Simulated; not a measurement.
²⁰⁹Bi nuclear quadrupole resonance in Bi2Se3 under strain

Cell: an entry of the Crystallography Open Database (COD), relaxed with PBE at fixed cell and then changed (z compressed by 3 %, ions relaxed).

```cif
data_structure
_symmetry_space_group_name_H-M 'P 1'
_symmetry_Int_Tables_number 1
_cell_length_a 9.1540
_cell_length_b 9.1540
_cell_length_c 9.1540
_cell_angle_alpha 24.791
_cell_angle_beta 24.791
_cell_angle_gamma 24.791
_cell_volume 118.62
loop_
_atom_site_label
_atom_site_type_symbol
_atom_site_fract_x
_atom_site_fract_y
_atom_site_fract_z
_atom_site_occupancy
Bi1 Bi 0.59695 0.59695 0.59695 1
Bi2 Bi 0.40305 0.40305 0.40305 1
Se3 Se 0.79666 0.79666 0.79666 1
Se4 Se 0.20334 0.20334 0.20334 1
Se5 Se 0.00000 0.00000 0.00000 1
```

Atom numbers follow the list; atoms alike are taken as one site, whose name carries the number of the first.

The numbers come from a DFT calculation (PBE, plane waves and PAW, scalar-relativistic, 420 eV cutoff, Γ-centred 14×14×14 k-points, Fermi–Dirac smearing 0.05 eV).

²⁰⁹Bi: I = 9/2, Q = -516.0 mb (year-2017 value). Static lattice, zero field.

Question: Predict the zero-field ²⁰⁹Bi lines of each site.

Answer: For I = 9/2 and η = 0 the lines are |C_Q|/24 times 1, 2, 3 and 4; η shifts the lowest up most.

```
site  atoms  V_zz (10²¹ V/m²)  C_Q (MHz)     η   line frequencies (MHz)
  Bi   1, 2              1.87      -23.3  0.00  0.970, 1.94, 2.91, 3.88
```

An axis of threefold or higher order runs through Bi, so V_zz lies along it and η is zero.

The run finds no gap above 0.1 eV (a metal, or nearly one), so the gradients can move by 10 % or more with the k-mesh. Spin–orbit coupling is left out, which by the program's warning shifts gradients at and beside heavy atoms such as Bi by some per cent, and by up to a factor of two. Newer work puts Q(²⁰⁹Bi) near −420 mb, which would lower these couplings by about a fifth. At this changed cell the PBE pressure is 15 GPa.

The relaxation (4 steps) took 3 min of wall time (3 min of CPU time) and 1.5 GiB at its peak, on 1 thread of Intel Xeon 6975P-C (Granite Rapids) (x86_64; 16 cores open to the job, memory cap 3.0 GiB, no GPU), a shared host with a load of 0.4 a core.
